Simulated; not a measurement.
V₂O₃ (corundum, space group No. 167) under volume change, DFT-PBEsol with PAW potentials, shape and atoms relaxed at each volume.

```tsv
V (Å³/atom)	E − E(relaxed) (meV/atom)	P (GPa)
8.527	69.6	28.40
8.808	…	…
9.090	7.0	8.19
9.371	0.0	0.00
9.652	6.3	-6.99
9.933	…	…
10.214	51.1	-17.93
```

Q: Some entries are withheld; supply them.

A: 
- 9.933, E − E(relaxed) (meV/atom): 23.9
- 9.933, P (GPa): -12.92
- 8.808, E − E(relaxed) (meV/atom): 29.4
- 8.808, P (GPa): 17.60

Q: What does a third-order Birch–Murnaghan fit give for V₀, B₀ and B′?

A: V₀ = 9.37 Å³/atom, B₀ = 249 GPa, B′ = 4.0.

Space group R-3c (corundum). The cell was relaxed with PBEsol under the symmetry of its start. Magnetic state: ferromagnetic, chosen from 5 collinear starts compared on coarse meshes (ties went to the first, and starts can fall back to one state), not a proven ground state. No Hubbard U is applied.

Potentials: the earlier of the program's two PAW sets. The files were generated under PBE; for other functionals the program regenerates the frozen cores, and for LDA and PBEsol the local potential too.
